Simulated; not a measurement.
SnPbSe2:
```
CELL_PARAMETERS angstrom
      2.12925     1.22933     6.96196
     -2.12925     1.22933     6.96196
      0.00000    -2.45865     6.96196
ATOMIC_POSITIONS crystal
  Sn 0.50000 0.50000 0.50000
  Pb 0.00000 0.00000 0.00000
  Se 0.75278 0.75278 0.75278
  Se 0.24722 0.24722 0.24722
```

This is the PBEsol-relaxed structure.

**Question.** All from DFT-PBEsol with PAW potentials, unless another level is named. Estimate the electronic character.

**Answer.** no gap, with almost no states at the Fermi level (zero-gap or semimetallic).

**Question.** And the formation energy from the elements (no fitted shifts)?

**Answer.** -0.48 eV/atom.

**Question.** Next, the HSE06 gap on the PBEsol cell?

**Answer.** 0.04 eV (a hybrid on a coarse mesh can open a false gap in a semimetal).

**Question.** What about the gap with spin–orbit coupling?

**Answer.** about 0.33 eV on the mesh and path.

Space group R-3m. The first step of the workflow began from a Materials Project structure, measured or hypothetical; the Crystallography Open Database copy checked does not list it. With Sn and Pb taken as one species the cell has the higher symmetry Fm-3m, so it may be an ordered model of a mixed-site phase. Its standing as an ambient phase is unchecked. The PBEsol relaxation kept the symmetry of its start; of distortions, only those at the zone centre were tested. The references are the lowest solids computed at this level, not always the standard phases. Scalar-relativistic: spin–orbit coupling is off unless named, which matters more the heavier the elements.

Potentials: the later of the program's two PAW sets.
